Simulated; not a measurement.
With the unnamed program at the r²SCAN level (PAW), Al2ZnTe4 in the tetragonal phase (I-4; Al on 2d, Al on 2b, Zn on 2a, Te on 8g) relaxes to a = 6.043 Å, c = 11.904 Å. Al on 2d has 4 nearest neighbours from 2.64 Å (tetrahedral); Al on 2b has 4 nearest neighbours from 2.64 Å (tetrahedral); Zn has 4 nearest neighbours from 2.67 Å (tetrahedral); Te has 3 nearest neighbours from 2.64 Å (trigonal pyramidal). Against the elements it lies at -0.58 eV/atom, with no fitted shifts.

It is gapped at this level: 2.15 eV (indirect). The valence maximum lies at Γ and the conduction minimum at M. The electron mass is 0.23, 0.46, 0.46 mₑ (principal values).

An equation-of-state fit gives a bulk modulus of 34.8 GPa. Bader charges are Al +1.98, Zn +0.60, Te -1.14 e.

The workflow started from a Materials Project entry (that database holds measured and hypothetical structures alike); the Crystallography Open Database files this formula in space group No. 82, but the cells were not matched. Whether it is the stable phase at ambient conditions was not checked. The cell was relaxed with r²SCAN under the symmetry of its start; its stability against distortions is not shown here. The references are the lowest solids computed at this level, not always the standard phases. Spin–orbit coupling is left out wherever it is not named.

Potentials: the later of the program's two PAW sets.
